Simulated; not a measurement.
With plane-wave PAW PBEsol, MgSe in the zinc blende structure (F-43m) relaxes to a = 5.937 Å. Se has 4 nearest neighbours from 2.57 Å (tetrahedral); Mg has 4 nearest neighbours from 2.57 Å (tetrahedral). Its formation energy from the elements is -117 kJ/mol of atoms, with no fitted shifts.

It is gapped at this level: 2.52 eV (direct). The valence maximum lies at Γ and the conduction minimum at Γ. The screened hybrid HSE06 puts the gap at 3.64 eV. Electrons at the band edge weigh 0.18 mₑ (isotropic).

An equation-of-state fit gives a bulk modulus of 47.5 GPa.

A made-up cell: these elements were put on the sites of a structure type; the Crystallography Open Database copy checked does not list it. COD files the formula under space group No. 225, so this cell is another polymorph or a model. Whether it is the stable phase at ambient conditions was not checked. The PBEsol relaxation kept the symmetry of its start; its stability against distortions is not shown here. The references are the lowest solids computed at this level, not always the standard phases. Spin–orbit coupling is left out wherever it is not named.

Potentials: the later of the program's two PAW sets.
